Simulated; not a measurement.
C:
```
C
1.0
    3.42248     1.97597     3.35139
   -3.42248     1.97597     3.35139
    0.00000    -3.95194     3.35139
C
12
Direct
  0.00000   0.79318   0.20682
  0.00000   0.58859   0.41141
  0.20682   0.79318   0.00000
  0.41141   0.58859   0.00000
  0.20682   0.00000   0.79318
  0.41141   0.00000   0.58859
  0.00000   0.20682   0.79318
  0.00000   0.41141   0.58859
  0.79318   0.20682   0.00000
  0.58859   0.41141   0.00000
  0.79318   0.00000   0.20682
  0.58859   0.00000   0.41141
```

Relaxed with r²SCAN+D4. Special points in fractions of this cell's reciprocal vectors: Γ (0.000, 0.000, 0.000); T (0.500, 0.500, 0.500); H2 (0.602, 0.398, 0.500); H0 (0.500, -0.398, 0.398); L (0.500, 0.000, 0.000); S0 (0.449, -0.449, 0.000); S2 (0.551, 0.000, 0.449); F (0.500, 0.000, 0.500).

### Question
List the band energies nearest the Fermi level at these points for the unnamed program at the r²SCAN+D4 level (PAW).

### Answer
In eV from the Fermi level; about four levels below and three above (degenerate sets whole), none deeper than 8.9 eV; points with the same levels are listed once.

```tsv
k	below	above
Γ	-2.72 -2.44 -2.44 -1.85	3.32 3.92 3.92
T	-2.86 -2.33 -2.33 -1.44	1.97 3.81 3.81
H2	-2.81 -2.40 -2.24 -1.05	1.28 3.49 3.89
L	-2.58 -2.21 -1.64 -0.33	0.76 2.38 4.76
S0	-2.56 -2.20 -1.95 -0.51	0.52 2.59 4.52
F	-2.49 -2.44 -2.03 -0.01	0.00 2.68 4.62
```

Space group R-3m. The crystal is a built stack of flat γ-graphyne sheets (six-membered carbon rings joined by C≡C links), each shifted sideways from the last with a three-layer repeat; it is not rhombohedral graphite, which has the same space group. It is not the phase usual at ambient conditions (space group No. 194, 227). The cell was relaxed with r²SCAN+D4 under the symmetry of its start; whether a distortion lowers the energy is not shown. The Fermi level of a semimetal is unsure by some 0.05 eV on such meshes.

Potentials: the later of the program's two PAW sets.
